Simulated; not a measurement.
**TiRu$_{3}$: what symmetry allows forces and stress to be**

```yaml
crystal:
  lattice:
    - [3.79791, -0.07719, 0.07719]
    - [-0.07719, 3.70813, -0.03381]
    - [0.07719, -0.03381, 3.70813]
  atoms:
    - { symbol: Ti, position: [0.00000, 0.01693, 0.01693] }
    - { symbol: Ru, position: [0.49400, 0.46974, 0.00389] }
    - { symbol: Ru, position: [0.50600, 0.00389, 0.46974] }
    - { symbol: Ru, position: [0.00000, 0.50944, 0.50944] }
```

Theory: DFT PBE, scalar-relativistic, plane waves, PAW.

Cutoff 420 eV; k points 10×10×10 on the computed 4-atom cell (Γ-centred); Gaussian smearing, width 0.10 eV; no spin polarisation.

This distorted cell has space group C2, with 2 operations.

Without a calculation: in which directions can each atom feel a force?

A force must be left unchanged by every operation that keeps its atom in place, so it lies in the space that those operations leave fixed. Atoms that the group maps onto each other feel forces of one size.
```json
{"atom": "Ti1", "site symmetry": "2", "operations at the site": "2", "equivalent to atom": "1", "allowed force (Cartesian)": "along (0.00, 0.71, 0.71)"}
{"atom": "Ru2", "site symmetry": "1", "operations at the site": "1", "equivalent to atom": "2", "allowed force (Cartesian)": "any direction"}
{"atom": "Ru3", "site symmetry": "1", "operations at the site": "1", "equivalent to atom": "2", "allowed force (Cartesian)": "any direction"}
{"atom": "Ru4", "site symmetry": "2", "operations at the site": "2", "equivalent to atom": "4", "allowed force (Cartesian)": "along (0.00, 0.71, 0.71)"}
```

That leaves 5 independent force components of 12, tied by 1 condition that the forces sum to zero, so 4 remain. A relaxation in this cell that keeps the symmetry moves the atoms in these directions alone.

And the stress tensor?

It must be invariant under the point group, which leaves 4 independent components: yy = zz. Further linear relations between components hold in this frame.

Do the computed values obey this?

Yes. Forces (eV/Å):
```
Ti1  0.000 -0.995 -0.995
Ru2  0.484  1.628 -0.791
Ru3 -0.484 -0.791  1.628
Ru4  0.000  0.158  0.158
```

Stress (GPa, compression positive, xx yy zz yz xz xy): 29.15 32.07 32.07 0.95 -7.85 7.85. The program imposes the same operations on density, forces and stress, so this confirms the analysis and is no independent test of the calculation.

Spin polarisation was left out, and a magnetic state may lie lower.

Timing: the PBE single point behind this (4 atoms in its input) took 66 s of wall time on one thread (processor not recorded). Launch command: `dft run input.yaml --threads 1 --pin off --max-ram 1331MiB --backend cpu --events-out ev --progress --plain --runs-dir out`. The program was a development build.
